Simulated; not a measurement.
## A Ge vacancy next to Bi started on a Ge site in diamond Ge, 63 atoms, charge 0

Level of theory: DFT, PBEsol, PAW, plane waves.

Command:

```sh
dft run in.yaml --threads 4 --pin off --max-ram 42750MiB --runs-dir r --events-out ev --progress --plain --backend cuda --devices 0, --max-vram 37GiB
```

The input less its lattice and atoms (starting moments on atoms near the defect: 1 μB in all):

```yaml
crystal:
  symmetry: { detect: false }
kpoints:
  mp_grid: { grid: [1, 1, 1], shift: [0.25, 0.25, 0.25] }
hamiltonian:
  xc: pbesol
magnetization:
  spin_polarized: true
scf:
  occupations: { method: fermi_dirac, width: 0.01 }
relax:
  f_tol: 0.03
  max_steps: 80
  escape_saddle: false
  adjacent_minimum: "off"
output:
  forces: true
  eigenvalues: true
  populations: true
```

Start:

```xyz
63
Lattice="11.3512 0.0000 0.0000 0.0000 11.3512 0.0000 0.0000 0.0000 11.3512" Properties=species:S:1:pos:R:3 pbc="T T T"
Ge   11.3407    0.0034   11.3450
Ge   11.3202   11.3486    5.6638
Ge   11.3465    5.6464    0.0031
Ge    0.0026    5.6487    5.6805
Ge    5.6718    0.0165    0.0140
Ge    5.6811   11.3298    5.6564
Ge    5.6602    5.6695    0.0059
Ge    1.4619    1.4039    1.4071
Ge    1.4035    1.4128    7.1145
Ge    1.4136    7.0981    1.4185
Ge    1.4272    7.0944    7.1132
Ge    7.1069    1.4522    1.4149
Ge    7.1065    1.4024    7.1258
Ge    7.0986    7.0689    1.4241
Ge    2.8425    2.8353   11.3322
Ge    2.8342    2.8257    5.6864
Ge    2.8253    8.4903   11.3388
Ge    2.8028    8.4886    5.6819
Ge    8.5244    2.8371    0.0020
Ge    8.5018    2.8629    5.6855
Ge    8.5429    8.5136   11.3451
Ge    8.5089    8.5305    5.6669
Ge    4.2107    4.2306    1.4154
Ge    4.2477    4.2587    7.0943
Ge    4.2380    9.9492    1.4478
Ge    4.2373    9.9283    7.1059
Ge    9.9415    4.2354    1.4836
Ge    9.9162    4.2719    7.0997
Ge    9.8816    9.9241    1.4177
Ge    9.9557    9.9122    7.0442
Ge    2.8438   11.3495    2.8449
Ge    2.8387    0.0072    8.5424
Ge    2.8450    5.6868    2.8416
Ge    2.8269    5.6902    8.5177
Ge    8.5330   11.3303    2.8289
Ge    8.5118    0.0354    8.4913
Ge    8.5290    5.7039    2.8395
Ge    8.5084    5.6709    8.5050
Ge    4.2613    1.3705    4.2462
Ge    4.2544    1.3884    9.9167
Ge    4.2584    7.1444    4.2650
Ge    4.2601    7.0777    9.9114
Ge    9.9207    1.4053    4.2643
Ge    9.9473    1.4683    9.9490
Ge    9.9262    7.0815    4.2554
Ge    9.9665    7.0976    9.9570
Ge    0.0051    2.8325    2.8676
Ge    0.0113    2.8375    8.4991
Ge    0.0076    8.5062    2.8068
Ge    0.0457    8.5478    8.5228
Ge    5.6423    2.8388    2.8475
Ge    5.6882    2.8363    8.5389
Ge    5.6692    8.5454    2.8375
Ge    5.6925    8.5187    8.5104
Ge    1.4526    4.2394    4.2473
Ge    1.4443    4.2381    9.8906
Ge    1.4175    9.9286    4.2550
Ge    1.4401   10.0017    9.9389
Ge    7.1398    4.2552    4.2746
Ge    7.1139    4.2386    9.9183
Ge    7.0896    9.9030    4.2299
Ge    7.0815    9.9465    9.9158
Bi    7.0737    7.1120    7.0974
```

Steps:

```csv
step,energy less the first (eV),largest force component (eV/Å)
start,0.000,2.653
1,-1.373,1.382
2,-1.898,0.751
3,-2.209,0.426
4,-2.374,0.208
5,-2.415,0.095
6,-2.439,0.064
7,-2.445,0.028
```

A structure on the way, about -2.37 eV from the start:

```xyz
63
Lattice="11.3512 0.0000 0.0000 0.0000 11.3512 0.0000 0.0000 0.0000 11.3512" Properties=species:S:1:pos:R:3 pbc="T T T"
Ge    0.0003    0.0078    0.0092
Ge   11.3451    0.0011    5.6951
Ge    0.0012    5.6900    0.0069
Ge    0.0065    5.6685    5.6750
Ge    5.6882    0.0017    0.0030
Ge    5.6769   11.3443    5.6739
Ge    5.6732    5.6652    0.0031
Ge    1.4234    1.4232    1.4250
Ge    1.4354    1.4335    7.0853
Ge    1.4405    7.0822    1.4365
Ge    1.4281    7.0950    7.0942
Ge    7.0932    1.4383    1.4354
Ge    7.0943    1.4123    7.1066
Ge    7.0903    7.1036    1.4162
Ge    2.8509    2.8507    0.0128
Ge    2.8895    2.8812    5.7227
Ge    2.8346    8.5181    0.0112
Ge    2.8632    8.4847    5.6605
Ge    8.5172    2.8420    0.0153
Ge    8.4826    2.8680    5.6920
Ge    8.5129    8.5086   11.3403
Ge    8.5106    8.5112    5.6638
Ge    4.2556    4.2708    1.4501
Ge    4.4158    4.3806    6.9795
Ge    4.2507    9.9371    1.4243
Ge    4.2420    9.9304    7.0959
Ge    9.9346    4.2440    1.4412
Ge    9.9367    4.2565    7.1069
Ge    9.9259    9.9273    1.4143
Ge    9.9280    9.9191    7.0958
Ge    2.8492    0.0148    2.8531
Ge    2.8355    0.0165    8.5192
Ge    2.8921    5.7297    2.8943
Ge    2.8757    5.6716    8.4794
Ge    8.5127    0.0137    2.8365
Ge    8.5208   11.3457    8.5154
Ge    8.4825    5.6953    2.8742
Ge    8.5096    5.6755    8.5129
Ge    4.2648    1.4397    4.2741
Ge    4.2569    1.4252    9.9375
Ge    4.4228    6.9787    4.4011
Ge    4.2537    7.0954    9.9353
Ge    9.9302    1.4293    4.2492
Ge    9.9344    1.4207    9.9314
Ge    9.9469    7.1035    4.2569
Ge    9.9354    7.0909    9.9255
Ge    0.0206    2.8582    2.8678
Ge    0.0121    2.8378    8.5148
Ge    0.0108    8.5186    2.8294
Ge    0.0057    8.5148    8.5168
Ge    5.6947    2.8756    2.8776
Ge    5.6662    2.8626    8.4954
Ge    5.6546    8.4932    2.8582
Ge    5.6601    8.5175    8.5141
Ge    1.4651    4.2704    4.2730
Ge    1.4354    4.2485    9.9288
Ge    1.4255    9.9337    4.2486
Ge    1.4229    9.9344    9.9331
Ge    7.0042    4.3559    4.3630
Ge    7.1083    4.2490    9.9339
Ge    7.1030    9.9289    4.2414
Ge    7.0979    9.9301    9.9270
Bi    6.6388    6.6488    6.6440
```

End:

```xyz
63
Lattice="11.3512 0.0000 0.0000 0.0000 11.3512 0.0000 0.0000 0.0000 11.3512" Properties=species:S:1:pos:R:3 pbc="T T T"
Ge    0.0122    0.0115    0.0118
Ge   11.3464    0.0022    5.7038
Ge   11.3459    5.7049    0.0007
Ge    0.0115    5.6845    5.6863
Ge    5.6970    0.0007   11.3510
Ge    5.6896    0.0131    5.6802
Ge    5.6901    5.6789    0.0132
Ge    1.4320    1.4295    1.4314
Ge    1.4486    1.4385    7.0886
Ge    1.4480    7.0844    1.4405
Ge    1.4331    7.1080    7.1087
Ge    7.0991    1.4399    1.4427
Ge    7.1082    1.4284    7.1139
Ge    7.1075    7.1133    1.4294
Ge    2.8632    2.8664    0.0337
Ge    2.8944    2.8930    5.7230
Ge    2.8416    8.5342    0.0142
Ge    2.8526    8.5215    5.6749
Ge    8.5337    2.8379    0.0163
Ge    8.5239    2.8588    5.6913
Ge    8.5133    8.5108   11.3311
Ge    8.4392    8.4442    5.7125
Ge    4.2833    4.2806    1.4632
Ge    4.3620    4.3522    7.0774
Ge    4.2595    9.9535    1.4246
Ge    4.2711    9.9332    7.1007
Ge    9.9524    4.2548    1.4276
Ge    9.9430    4.2689    7.1176
Ge    9.9331    9.9248    1.4089
Ge    9.9020    9.8993    7.0714
Ge    2.8625    0.0314    2.8665
Ge    2.8418    0.0118    8.5350
Ge    2.8947    5.7211    2.8949
Ge    2.8526    5.6750    8.5216
Ge    8.5338    0.0133    2.8387
Ge    8.5136   11.3295    8.5114
Ge    8.5222    5.6897    2.8589
Ge    8.4383    5.7111    8.4432
Ge    4.2816    1.4614    4.2815
Ge    4.2581    1.4248    9.9540
Ge    4.3615    7.0744    4.3548
Ge    4.2707    7.0988    9.9345
Ge    9.9510    1.4268    4.2553
Ge    9.9314    1.4073    9.9272
Ge    9.9407    7.1130    4.2712
Ge    9.8998    7.0701    9.8984
Ge    0.0305    2.8676    2.8684
Ge    0.0179    2.8357    8.5329
Ge    0.0177    8.5313    2.8380
Ge   11.3301    8.5093    8.5101
Ge    5.7210    2.8881    2.8900
Ge    5.6747    2.8549    8.5280
Ge    5.6725    8.5263    2.8549
Ge    5.7025    8.4521    8.4522
Ge    1.4637    4.2811    4.2831
Ge    1.4240    4.2556    9.9553
Ge    1.4238    9.9535    4.2580
Ge    1.4119    9.9222    9.9250
Ge    7.0874    4.3466    4.3490
Ge    7.1209    4.2626    9.9374
Ge    7.1186    9.9343    4.2641
Ge    7.0772    9.9043    9.9056
Bi    6.4130    6.4133    6.4164
```

Self-consistency was reached.

Time: 22 s of wall time on one NVIDIA H100 with 4 processor threads, on a host shared with other runs; peak host memory 1.7 GiB.

Q: How much energy did the relaxation gain, and which atom moved most?

A: 2.44 eV in 7 steps, from a start with small random displacements; atom 63 (Bi) moved 1.18 Å, the median atom 0.05 Å (drift of the whole cell removed).
